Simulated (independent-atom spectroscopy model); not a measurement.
Computed as the mass-weighted sum of elemental attenuation coefficients from the Elam tables. Densities come from database cells, mostly DFT-relaxed, and some compounds are hypothetical. Photon energy 356 keV.

Question: Which material comes closest to a target of 7.5 for narrow-beam half-value layer (mm)?
A. NdFeRu (9.165 g/cm³)
B. Cr₄Ga₆Se₁₅ (5.014 g/cm³)
C. InSn₂I₅ (5.26 g/cm³)
D. Ce₃SiPt₅ (13.086 g/cm³)
E. CeYGe₄Pt₄ (11.287 g/cm³)
F. Gd₂Zn₁₇ (7.985 g/cm³)

Answer: F. The values are Ce₃SiPt₅ 2.34; CeYGe₄Pt₄ 3.02; NdFeRu 5.47; Gd₂Zn₁₇ 7.27; InSn₂I₅ 9.64; Cr₄Ga₆Se₁₅ 13.8.
